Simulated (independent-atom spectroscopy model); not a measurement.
**X-ray reflectivity of CdTe / Si**

Simulated: specular X-ray reflectivity by Parratt recursion with Névot-Croce roughness and Henke factors; no beam divergence or background; θ is the grazing angle of incidence, not 2θ. Photon energy 10000 eV; layers from the top.

| layer | density (g/cm³) | thickness (nm) | roughness of its top (nm) |
| --- | --- | --- | --- |
| CdTe | 5.12 | 9.92 | 0.45 |
| Si | 2.33 | substrate | 0.24 |

| θ (°) | log₁₀ R |
| --- | --- |
| 0.1 | -0.03 |
| 0.15 | -0.06 |
| 0.2 | -0.23 |
| 0.25 | -0.50 |
| 0.3 | -0.89 |
| 0.35 | -1.43 |
| 0.4 | -2.19 |
| 0.45 | -2.67 |
| 0.5 | -2.42 |
| 0.55 | -2.35 |
| 0.6 | -2.46 |
| 0.65 | -2.74 |
| 0.7 | -3.22 |
| 0.75 | -3.84 |
| 0.8 | -3.70 |
| 0.85 | -3.41 |
| 0.9 | -3.33 |
| 0.95 | -3.43 |
| 1 | -3.69 |
| 1.05 | -4.18 |
| 1.1 | -4.88 |
| 1.15 | -4.53 |
| 1.2 | -4.17 |
| 1.25 | -4.07 |
| 1.3 | -4.15 |
| 1.35 | -4.40 |
| 1.4 | -4.90 |
| 1.45 | -5.90 |
| 1.5 | -5.29 |
| 1.55 | -4.84 |
| 1.6 | -4.71 |
| 1.65 | -4.76 |
| 1.7 | -4.99 |
| 1.75 | -5.49 |
| 1.8 | -6.95 |
| 1.85 | -6.02 |
| 1.9 | -5.46 |
| 1.95 | -5.29 |
| 2 | -5.32 |
| 2.05 | -5.53 |

The reflectivity stays below one half from 0.25° on. Away from its ends the grid shows 5 minima deeper than 0.02 in log₁₀ R, and log₁₀ R is -5.5 at 2.05°.
